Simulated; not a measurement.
Relaxed VO$_{2}$ (rutile):

```xyz
6
Lattice="4.5836 0.0000 0.0000 0.0000 4.5836 0.0000 0.0000 0.0000 2.8386" Properties=species:S:1:pos:R:3 pbc="T T T"
V      0.0000     0.0000     0.0000
V      2.2918     2.2918     1.4193
O      1.3752     1.3752     0.0000
O      3.6670     0.9166     1.4193
O      0.9166     3.6670     1.4193
O      3.2084     3.2084     0.0000
```

In each cell atom 6 (O, nearest neighbour V at 1.922 Å; its periodic images, 2.8 Å or more away, move with it) moves by s·(-0.477, -0.477, -0.738) (towards the nearest neighbour), the rest being held.

Level of theory: PBE (plane waves to 420 eV, PAW, scalar-relativistic). k mesh 8×8×13 (Γ-centred), Fermi-Dirac smearing 0.05 eV. The energy includes the smearing's −TS. Left out: 4 of 11 points, with atoms too close for the PAW data. With partly filled bands, energies and forces of such displacements shift with the k mesh and the smearing. Relaxed VO2 ends ferromagnetic. This is a high-temperature form of VO2. VO2 is run spin-polarised and with no Hubbard U. VO2 was relaxed with its symmetry unable to fall. The magnetic order is the one the run started from; other orders were not tried. ΔE is measured from the undisplaced structure. The last digit holds for this mesh only.

| s (Å) | ΔE (meV/cell) |
|---|---|
| -0.464 | 923.1 |
| -0.348 | 504.2 |
| -0.232 | 224.8 |
| -0.116 | 58.5 |
| 0.000 | 0.0 |
| 0.116 | withheld |
| 0.232 | 356.2 |

Fit a polynomial form (powers 2, 3, 4) to the given rows and predict ΔE at s = 0.116.

Least squares on the 6 given rows: ΔE = (4991)·s² + (5165)·s³ + (7874)·s⁴, in meV/cell with s in Å; root-mean-square residual 1.46 meV/cell. At 0.116 the fit gives 76.6 meV/cell; the calculation gives 73.8 meV/cell, so the interpolation is off by 2.8 (+3.8 %). The quadratic term alone would give 67.2 meV/cell.

(For displaced atoms, the force is minus the slope of the energy, and its curvature is a force constant, which sets phonon frequencies.)
